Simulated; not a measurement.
## CsGa3Se2O6F6: Quadrupolar parameters

The cell is a diffraction structure from the COD whose atoms were relaxed with PBE, the cell held.

Space group P6_3mc (No. 186); a = 7.1876, c = 11.8681 Å, γ = 120.00°.

| site | Wyckoff | site symmetry | x | y | z |
| --- | --- | --- | --- | --- | --- |
| Cs | 2b | 3m. | 0.6667 | 0.3333 | 0.0763 |
| Ga | 6c | .m. | 0.6672 | 0.8336 | 0.2702 |
| Se9 | 2a | 3m. | 0.0000 | 0.0000 | 0.4857 |
| Se11 | 2b | 3m. | 0.3333 | 0.6667 | 0.0523 |
| O13 | 6c | .m. | 0.7488 | 0.8744 | 0.4246 |
| O19 | 6c | .m. | 0.5842 | 0.7921 | 0.1130 |
| F25 | 6c | .m. | 0.8705 | 0.7411 | 0.2285 |
| F31 | 6c | .m. | 0.4630 | 0.9260 | 0.3081 |

One atom of each set is listed.

Computed with an electronic-structure code: DFT, r2SCAN, plane waves and PAW, scalar-relativistic, 500 eV cutoff, Γ-centred 4×4×2 k-points, Fermi–Dirac smearing 0.02 eV.

V_zz is the principal component of the electric field gradient with the largest magnitude, η = (V_xx − V_yy)/V_zz and C_Q = eQV_zz/h.

¹³³Cs: I = 7/2, Q = -3.430 mb; ⁶⁹Ga: I = 3/2, Q = 171.0 mb; O-17: I = 5/2, Q = -25.58 mb. Quadrupole moments are those of Pyykkö's year-2017 table.

```csv
site,atoms,first shell,V_zz (10²¹ V/m²),η,C_Q (MHz)
Cs,2,"9 F at 3.12–3.74 Å, 9 O at 3.15–3.66 Å",1.21,0.00,-0.100
Ga,6,"2 O at 1.90–1.94 Å, 4 F at 1.94–1.95 Å",-7.22,0.12,-29.9
Se9,2,3 O at 1.72 Å,-39.9,0.00,–
Se11,2,3 O at 1.72 Å,-39.0,0.00,–
O13,6,"1 Se at 1.72 Å, 1 Ga at 1.90 Å, angle 130°; also 1 Cs at 3.15 Å",14.74,0.43,-9.12
O19,6,"1 Se at 1.72 Å, 1 Ga at 1.94 Å, angle 130°",14.63,0.32,-9.05
F25,6,"2 Ga at 1.95 Å, angle 134°; also 1 Cs at 3.12 Å, 1 Se at 3.30 Å",11.39,0.48,–
F31,6,"2 Ga at 1.94 Å, angle 136°",11.53,0.35,–
```

An axis of threefold or higher order runs through Cs, Se9 and Se11, so V_zz lies along it and η is zero. At O13 and O19 V_zz points along the shorter of its two bonds, to Se (within 8°) in each case. At F25 and F31 V_zz runs parallel to the line that joins its two neighbours (within 1°) in each case.

Se, F have no stable isotope with a ground-state quadrupole moment in the table, so no C_Q is given.

The largest force is 0.6 eV/Å, so the atoms aren't at the calculated equilibrium and relaxing them would move these values. Without spin–orbit coupling (the program notes it for Cs) the gradients can shift by some per cent, and by up to a factor of two, as the program warns.

Time and hardware: the run behind this (36 atoms in its input) needed 4.2 min of wall time on one thread of Arm Neoverse V1. Launch command: `dft run input.yaml --threads 1 --pin off --max-ram 3072MiB --backend cpu --events-out ev --progress --plain --runs-dir out`. The host was shared with other jobs. The program was a development build.
